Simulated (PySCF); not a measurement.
A molecule has these computed properties:

| Quantity | Result |
|---|---|
| highest occupied level (PBE/def2-TZVP, PySCF; gas phase, geometry TPSSh-D3(BJ)/def2-SVP) | -4.47 eV |
| orbital gap (PBE/def2-TZVP, PySCF; gas phase, geometry TPSSh-D3(BJ)/def2-SVP) | 2.96 eV |
| dipole moment (r2SCAN/def2-TZVP, PySCF; gas phase, geometry TPSSh-D3(BJ)/def2-SVP) | 1.66 D |
| mean static polarisability (PBE/def2-TZVP, PySCF; gas phase, geometry TPSSh-D3(BJ)/def2-SVP) | 69.8 bohr³ |
| mean static polarisability (r2SCAN/def2-TZVP, PySCF; gas phase, geometry TPSSh-D3(BJ)/def2-SVP) | 68.7 bohr³ |
| highest occupied level (r2SCAN/def2-TZVP, PySCF; gas phase, geometry TPSSh-D3(BJ)/def2-SVP) | -4.64 eV |
| dipole moment (PBE/def2-TZVP, PySCF; gas phase, geometry TPSSh-D3(BJ)/def2-SVP) | 1.63 D |
| orbital gap (r2SCAN/def2-TZVP, PySCF; gas phase, geometry TPSSh-D3(BJ)/def2-SVP) | 3.35 eV |

Q: Which substance is it?
A) C5H4O2 (SMILES C=C=C1OC=CO1)
B) C3H9BFN (SMILES CCNB(C)F)
C) CH5FOSi (SMILES C[Si@H](O)F)
D) C6H6O (SMILES C#C[C@H]1C=COC1)

A: A, C5H4O2 (SMILES C=C=C1OC=CO1). The others differ: CH5FOSi (SMILES C[Si@H](O)F) has orbital gap 7.23 eV (PBE/def2-TZVP, PySCF; gas phase, geometry B3LYP-D3(BJ)/def2-SVP) and highest occupied level -7.46 eV (PBE/def2-TZVP, PySCF; gas phase, geometry B3LYP-D3(BJ)/def2-SVP); C3H9BFN (SMILES CCNB(C)F) has orbital gap 6.24 eV (PBE/def2-TZVP, PySCF; gas phase, geometry ωB97X-D3(BJ)/def2-SVP) and highest occupied level -6.16 eV (PBE/def2-TZVP, PySCF; gas phase, geometry ωB97X-D3(BJ)/def2-SVP); C6H6O (SMILES C#C[C@H]1C=COC1) has orbital gap 4.59 eV (PBE/def2-TZVP, PySCF; gas phase, geometry PBE-D3(BJ)/def2-SVP) and highest occupied level -5.27 eV (PBE/def2-TZVP, PySCF; gas phase, geometry PBE-D3(BJ)/def2-SVP).
